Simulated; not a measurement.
hypothetical SiGe (wurtzite)

```yaml
crystal:
  lattice:
    - [3.90053, 0.00000, 0.00000]
    - [-1.95026, 3.37796, 0.00000]
    - [0.00000, 0.00000, 6.44390]
  atoms:
    - { symbol: Ge, position: [0.66667, 0.33333, 0.99963] }
    - { symbol: Ge, position: [0.33333, 0.66667, 0.49963] }
    - { symbol: Si, position: [0.66667, 0.33333, 0.62557] }
    - { symbol: Si, position: [0.33333, 0.66667, 0.12557] }
```

This relaxed cell (volume V₀) is scaled evenly in all directions, its shape held. The atoms relax within the cell's symmetry.

Calculation: PBEsol (plane waves to 420 eV, PAW, scalar-relativistic). k mesh 10×10×6 (Γ-centred), Fermi-Dirac smearing 0.05 eV. E stands for the smeared free energy. Compression counts positive. With the shape held, the modulus is that of even scaling; a crystal free to change shape is softer. SiGe was placed on the wurtzite prototype; in this space group it isn't among the measured cells at hand, so it is a hypothetical phase, unless it forms under other conditions. SiGe was relaxed with its symmetry unable to fall. ΔE is measured from the relaxed starting cell.

```csv
V (Å³/atom),ΔE (meV/atom)
19.103,64.9
19.457,43.6
19.811,27.0
20.165,14.7
20.518,6.3
20.872,1.5
21.226,0.0
21.580,1.5
21.933,withheld
22.287,12.3
22.641,21.2
22.995,32.2
23.349,45.0
```

**Question.** Fit a third-order Birch-Murnaghan form (E₀, V₀, B₀, B₀′ free) to the given rows and predict ΔE at V = 21.933.

**Answer.** Least squares on the 12 given rows: ΔE = E₀ + (9V₀B₀/16)·y²·[2 + (B₀′ − 4)y], y = (V₀/V)^(2/3) − 1, with V₀ = 21.224 Å³/atom, B₀ = 80.82 GPa (160.2 GPa = 1 eV/Å³; the term in eV is multiplied by 1000), B₀′ = 4.52, E₀ = 0.02 meV/atom; root-mean-square residual 0.03 meV/atom. At 21.933 the fit gives 5.6 meV/atom; the calculation gives 5.6 meV/atom, the same to the digits shown. For the pressure the fit gives -2.5 GPa against the computed -2.5 GPa.

(A scan under strain: stresses follow from slopes of the energy per volume, elastic moduli from its curvatures.)
